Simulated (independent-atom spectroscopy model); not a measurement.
# X-ray optical constants of Rb₇Th₆F₃₂

Material: Rb₇Th₆F₃₂, density 5.457 g/cm³ (from a DFT-relaxed cell). Calculated from Henke scattering factors for independent atoms, n = 1 − δ + iβ; rough below about 100 eV and near edges. The attenuation length counts photoabsorption alone, and no critical angle is given where β exceeds 0.3 δ.

```tsv
hν (eV)	δ	β	attenuation length (μm)	critical angle (°)
277	5.728e-03	2.155e-03	0.165	–
929.7	7.521e-04	3.480e-04	0.305	–
2293.2	1.540e-04	3.586e-05	1.20	1.01
3190	7.682e-05	1.153e-05	2.68	0.710
3720	5.958e-05	1.549e-05	1.71	0.625
5550	2.970e-05	4.639e-06	3.83	0.442
8047.8	1.435e-05	1.238e-06	9.90	0.307
22162.9	1.894e-06	1.290e-07	34.5	0.112
```

The total electron density is 1.37 per Å³.
